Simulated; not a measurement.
## Notes on SrSO

```xyz
6
Lattice="2.9053 2.9588 0.0000 2.9053 -2.9588 0.0000 1.6809 0.0000 -6.8366" Properties=species:S:1:pos:R:3 pbc="T T T"
Sr    3.0713    0.0000   -5.3935
Sr    4.4202    0.0000   -1.4431
S     6.0476    0.0000   -4.2200
S     1.4440    0.0000   -2.6166
O     2.9053   -1.4315    0.0000
O     2.9053    1.4315    0.0000
```

Level: PBE, no spin polarisation; 420 eV; 7×7×5 Γ-centred mesh; fermi-dirac occupations (width 0.1 eV); the program, fixed geometry.

Question: Is there a gap?

Answer: It is a metal, with about 8.5 states/eV a cell as the mean within 0.25 eV of the Fermi level, mostly O p (61 %) and S p (36 %).

Question: What is the formation energy?

Answer: -1.41 eV an atom against the elements' usual phases (free molecules for gases, crystals otherwise, with no correction for O₂ or N₂), so it is bound against them; other compounds may still compete. Relaxing would lower it.

Question: What does the stress say?

Answer: The pressure is 0.6 GPa (compression positive), so with the atoms held at these fractions the cell would first expand; the forces are large, so a full relaxation may end otherwise. The principal stresses -0.3, 0.1, 2.1 GPa differ, so its shape would change too.

Question: Give the Bader charges.

Answer: Bader charges in e: Sr +1.53, S -0.51, O -1.02. In the mean Sr gives up most and O takes most.

Origin: a known structure type with other elements, at an estimated volume, so it need not be a known compound. Caveats: many states at the Fermi level without spin polarisation, so a magnetic state may lie lower.

Time and hardware: the run behind this (6 atoms in its input) took 34 s of wall time on one thread (processor not recorded). The program was a development build.
